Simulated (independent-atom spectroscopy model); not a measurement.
Model calculation of the angle-resolved photoelectron peak ratio of a uniform film on a substrate, with effective attenuation lengths from TPP-2M inelastic mean free paths (nominal band gaps) corrected for elastic scattering by the single-scattering albedo, Dirac-Hartree-Slater cross sections, magic-angle geometry in the dipole approximation. Angles are from the surface normal. Film GaP (3.76 g/cm³) on Si (2.33 g/cm³), photon energy 5414.7 eV, peaks P 1s (film) and Si 1s (substrate).

Attenuation lengths: 5.53 nm for the film peak in the film, 5.98 nm for the substrate peak in the film and 6.42 nm in the substrate.

Question: The model is R = R∞·[1 − exp(−d/(L_f cos θ))]/exp(−d/(L_s cos θ)), with L_f and L_s the lengths of the film and substrate peaks in the film, and R∞ = 0.5001 the ratio of the two bulk signals. How thick is the film?

| emission angle (°) | film/substrate ratio |
| --- | --- |
| 0 | 0.0306 |
| 10 | 0.0311 |
| 20 | 0.0326 |
| 30 | 0.0355 |
| 40 | 0.0403 |
| 45 | 0.0438 |
| 50 | 0.0483 |
| 55 | 0.0544 |

Answer: d = 0.33 nm. At normal emission 1 − exp(−d/L_f) = 0.0580 and exp(−d/L_s) = 0.946, which gives R ≈ 0.0306.
